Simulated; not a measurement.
A run. Input:

Input:
```yaml
crystal:
  lattice:
    - [3.1274674946, 0.0, 0.0]
    - [-1.5637337473, 2.7084662998, 0.0]
    - [0.0, 0.0, 5.7557438111]
  atoms:
    - { symbol: V, position: [0.0, 0.0, 0.0] }
    - { symbol: S, position: [0.6666666667, 0.3333333333, 0.7456477418] }
    - { symbol: S, position: [0.3333333333, 0.6666666667, 0.2543522582] }
kpoints:
  mp_grid: { grid: [15, 15, 7] }
  band_path:
    path:
      - [[0.0, 0.0, 0.0], [0.5, 0.0, 0.0], [0.3333333333, 0.3333333333, 0.0], [0.0, 0.0, 0.0], [0.0, 0.0, 0.5], [0.5, 0.0, 0.5], [0.3333333333, 0.3333333333, 0.5], [0.0, 0.0, 0.5]]  # Γ-M-K-Γ-A-L-H-A
      - [[0.5, 0.0, 0.5], [0.5, 0.0, 0.0]]  # L-M
      - [[0.3333333333, 0.3333333333, 0.5], [0.3333333333, 0.3333333333, 0.0]]  # H-K
    npoints: 12
basis: { xc_grid: 2 }
hamiltonian:
  xc: pbesol
  pseudopotentials: { kind: paw }
scf:
  n_extra_bands: 8
  convergence: { dr2_threshold: 0.0000000001 }
  occupations: { method: gaussian, width: 0.05 }
checkpoint: { write: metal.run }
output:
  forces: true
  stress: true
  eigenvalues: true
  cutoff_correction: 700 eV
  dos:
    e_range: [-15.0, 12.0]
    de: 0.05
    nscf_kmesh: { grid: [23, 23, 11] }
    projected: { site_lists: { cell: [S, V] } }
```

Output (shortened):

```
Pseudopotential: V, paw, valence charge 13
Pseudopotential: S, paw, valence charge 6
Functional definition: PBEsol
Crystal: 3 atoms, lattice volume = 48.755 Å³
Basis set: ecut = 420 eV, 931 PW (Γ), exchange–correlation on 48×48×80 points (8 copies of the dense FFT grid, shifted against one another)
Bands: 21, of which v1, the nominal top of the filled ones, is band 13 counted from 1 (12 counted from 0)
Symmetry: 12 space group operations
Space group: P-3m1 (ITA 164), of the structure as read, at distance tolerance 3.7e-5 Å
k-points: 165 of 1575
SCF iter   1: F=—  HF=-4657.927529 eV  |F-HF|=—  |Δ(HF+E_count)|=         —  Δρ=6.13e-3  dr2=1.84e-2  ethr=1.77e-3  ⟨swp⟩=5.1  Hψ=16840  notcnv=0  defer=8
preconditioner: auto → Kerker (q_TF=auto, 2.441 Å⁻¹)
SCF iter   2: F=—  HF=-4657.924631 eV  |F-HF|=—  |Δ(HF+E_count)|=   2.90e-3  Δρ=3.81e-3  dr2=8.39e-3  ethr=7.36e-5  ⟨swp⟩=2.0  Hψ=5433  notcnv=0  defer=197
SCF iter   3: F=—  HF=-4657.923282 eV  |F-HF|=—  |Δ(HF+E_count)|=   1.35e-3  Δρ=5.69e-4  dr2=2.20e-4  ethr=3.36e-5  ⟨swp⟩=2.6  Hψ=4250  notcnv=0  defer=197
SCF iter   4: F=—  HF=-4657.923301 eV  |F-HF|=—  |Δ(HF+E_count)|=   1.90e-5  Δρ=2.10e-4  dr2=5.43e-5  ethr=8.78e-7  ⟨swp⟩=1.9  Hψ=3759  notcnv=0  defer=197
SCF iter   5: F=—  HF=-4657.923338 eV  |F-HF|=—  |Δ(HF+E_count)|=   3.76e-5  Δρ=7.43e-5  dr2=8.42e-6  ethr=2.17e-7  ⟨swp⟩=2.0  Hψ=3807  notcnv=0  defer=197
SCF iter   6: F=—  HF=-4657.923333 eV  |F-HF|=—  |Δ(HF+E_count)|=   5.79e-6  Δρ=1.30e-5  dr2=1.58e-7  ethr=3.37e-8  ⟨swp⟩=2.4  Hψ=3752  notcnv=0  defer=197
SCF iter   7: F=—  HF=-4657.923335 eV  |F-HF|=—  |Δ(HF+E_count)|=   2.06e-6  Δρ=3.96e-6  dr2=6.86e-9  ethr=6.33e-10  ⟨swp⟩=2.0  Hψ=3878  notcnv=0  defer=197
SCF iter   8: F=—  HF=-4657.923335 eV  |F-HF|=—  |Δ(HF+E_count)|=   2.83e-9  Δρ=1.24e-6  dr2=6.23e-10  ethr=2.75e-11  ⟨swp⟩=2.7  Hψ=4484  notcnv=0  defer=197
SCF iter   9: F=-4657.923335 eV  HF=-4657.923335 eV  |F-HF|=4.64e-11  |Δ(HF+E_count)|=  1.60e-10  Δρ=2.87e-7  dr2=7.42e-11  ethr=1.00e-12  ⟨swp⟩=9.2  Hψ=15570  notcnv=0
SCF 1 converged in 9 iterations: F = -4657.923335 eV  dr2 = 7.42e-11
NSCF: frozen V_eff on 111 k-points
NSCF: frozen V_eff on 556 k-points
SCF converged after 9 iterations
Free energy (F): -4657.923335 eV
Harris-Foulkes:  -4657.923335 eV  (|F-HF|=4.64e-11)
Internal energy: -4657.921401 eV  (E = F + TS)
E sigma→0 (E₀):  -4657.922368 eV
Entropy (-TS):   -0.001934 eV (-0.645 meV/atom)
Estimated correction to a cutoff of 700 eV: -0.002745 eV
Fermi energy:    9.943700 eV
--- Per-component energies (eV) ---
  E_band       = -205.006551
  E_kinetic    = 551.358253
  E_local      = -1916.932438  (includes V_loc(G=0)·N_el)
  E_nonlocal   = 11.988727
  E_hartree    = 847.863676
  E_xc         = -322.846842
  E_vxc        = -341.106215  (∫ρ·V_xc dr)
  E_paw        = -2253.939135  (= ΣΔE_a)
  E_vpaw       = -206.042169  (= ΣTr[D̂ρ^β])
  E_aug_tail   = 0.000254  (compensation charges beyond the density's cutoff)
  E_ewald      = -1575.687474
  E_core_change = 0.273578  (= ΣΔE_core)
  E_smearing   = -0.001934  (= −TS)
  E_closure    = 0.000000  (closes the sum)
  Σ components = -4657.923335   (vs F -4657.923335, Δ=0.00e0)
  [band-id]    e_kinetic+e_local+e_nonlocal+2·e_hartree+e_vxc+e_vpaw+e_augmentation_tail = -205.006235   (vs E_band -205.006551, Δ=3.15e-4)
--- Forces (eV/Å), atoms counted from 1 ---
  atom   1  V      0.00000000     0.00000000     0.00000000
  atom   2  S      0.00000000     0.00000000    -0.00002129
  atom   3  S      0.00000000     0.00000000     0.00002129
  max |Σ_I F_I| component: 0.0 eV/Å
--- Stress (GPa, compression-positive) ---
       -0.000515       0.000000       0.000000
        0.000000      -0.000515       0.000000
        0.000000       0.000000      -0.000573
  P = ⅓ Tr σ = -0.0005 GPa (-0.005 kbar)
--- Band table (eV; the first three rows and the last of 165) ---
  k-point 0: bands = ["-54.5056", "-28.4371", "-28.4371", "-28.4026", "-5.0038", "-3.2011", "3.3506", "7.0962", "7.0962", "9.3221", "9.6738", "9.8169", "9.8169", "10.5642", "10.5642", "13.3164", "13.3164", "16.7879", "17.7385", "19.9195", "19.9195"]
  k-point 1: bands = ["-54.5056", "-28.4371", "-28.4371", "-28.4026", "-4.9486", "-3.3081", "3.5678", "7.1015", "7.1015", "8.5843", "9.8145", "9.8145", "10.1622", "10.5305", "10.5305", "13.3710", "13.3710", "16.7975", "18.0865", "19.9363", "19.9363"]
  k-point 2: bands = ["-54.5056", "-28.4371", "-28.4371", "-28.4026", "-4.7966", "-3.5702", "4.1511", "7.1135", "7.1135", "7.5577", "9.8094", "9.8094", "10.4578", "10.4578", "10.5348", "13.4923", "13.4923", "16.8955", "18.8368", "19.9675", "19.9675"]
  k-point 164: bands = ["-54.4832", "-28.5619", "-28.5619", "-28.3626", "-2.2509", "-2.2509", "4.6458", "4.6458", "5.1350", "6.0330", "7.0233", "7.0233", "10.7495", "10.7495", "10.9295", "13.2694", "13.2694", "17.4403", "17.4403", "17.6996", "19.3369"]
```

Cost: roughly 40 core-seconds on shared cores.

The first step of the workflow began from a Materials Project structure, measured or hypothetical; the Crystallography Open Database copy checked does not list it. Whether it is the stable phase at ambient conditions was not checked. Symmetry was held in the PBEsol relaxation; of distortions, only those at the zone centre were tested. No spin polarisation was allowed. A crystal of weakly bound layers computed without a dispersion correction: the cell and the soft elastic constants depend strongly on that. With an odd number of electrons in the cell and no spin polarisation, the count alone makes it a metal.

Potentials: the later of the program's two PAW sets.

The program is a plane-wave DFT code.
